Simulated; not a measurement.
MgSnN$_{2}$:
```yaml
crystal:
  lattice:
    - [5.91213, 0.00000, 0.00000]
    - [0.00000, 6.88469, 0.00000]
    - [0.00000, 0.00000, 5.47697]
  atoms:
    - { symbol: Mg, position: [0.58322, 0.87548, 0.99290] }
    - { symbol: Mg, position: [0.41678, 0.12452, 0.49290] }
    - { symbol: Mg, position: [0.91678, 0.37548, 0.49290] }
    - { symbol: Mg, position: [0.08322, 0.62452, 0.99290] }
    - { symbol: Sn, position: [0.58321, 0.37426, 0.99573] }
    - { symbol: Sn, position: [0.41679, 0.62574, 0.49573] }
    - { symbol: Sn, position: [0.91679, 0.87426, 0.49573] }
    - { symbol: Sn, position: [0.08321, 0.12574, 0.99573] }
    - { symbol: N, position: [0.57863, 0.37779, 0.37515] }
    - { symbol: N, position: [0.42137, 0.62221, 0.87515] }
    - { symbol: N, position: [0.92137, 0.87779, 0.87515] }
    - { symbol: N, position: [0.07863, 0.12221, 0.37515] }
    - { symbol: N, position: [0.58510, 0.87257, 0.37722] }
    - { symbol: N, position: [0.41490, 0.12743, 0.87722] }
    - { symbol: N, position: [0.91490, 0.37257, 0.87722] }
    - { symbol: N, position: [0.08510, 0.62743, 0.37722] }
```

Relaxed with PBEsol. Special points in fractions of this cell's reciprocal vectors: Γ (0.000, 0.000, 0.000); X (0.500, 0.000, 0.000); S (0.500, 0.500, 0.000); Y (0.000, 0.500, 0.000); Z (0.000, 0.000, 0.500); U (0.500, 0.000, 0.500); R (0.500, 0.500, 0.500); T (0.000, 0.500, 0.500).

Task: List the band energies nearest the valence-band maximum at these points for plane-wave PAW PBEsol.

Result: In eV from the valence-band maximum; about four levels below and three above (degenerate sets whole), none deeper than 8.9 eV; points with the same levels are listed once.

| k | below | above |
|---|---|---|
| Γ | -0.58 -0.13 -0.10 0.00 | 1.12 3.56 4.30 |
| X | -0.38 -0.38 -0.35 -0.35 | 3.17 3.17 4.23 4.23 |
| S | -0.68 -0.68 -0.56 -0.56 | 3.70 3.70 4.34 4.34 |
| Y | -0.53 -0.53 -0.25 -0.25 | 2.93 2.93 4.83 4.83 |
| Z | -0.42 -0.42 -0.40 -0.40 | 3.24 3.24 3.95 3.95 |
| U | -0.72 -0.72 -0.72 -0.72 | 3.70 3.70 3.70 3.70 |
| R | -0.74 -0.74 -0.72 -0.72 | 4.19 4.19 4.26 4.26 |
| T | -0.77 -0.77 -0.53 -0.53 | 3.86 3.86 4.72 4.72 |

Space group Pna2_1. The PBEsol relaxation kept the symmetry of its start. Spin–orbit coupling is left out wherever it is not named.

Potentials: the later of the program's two PAW sets.
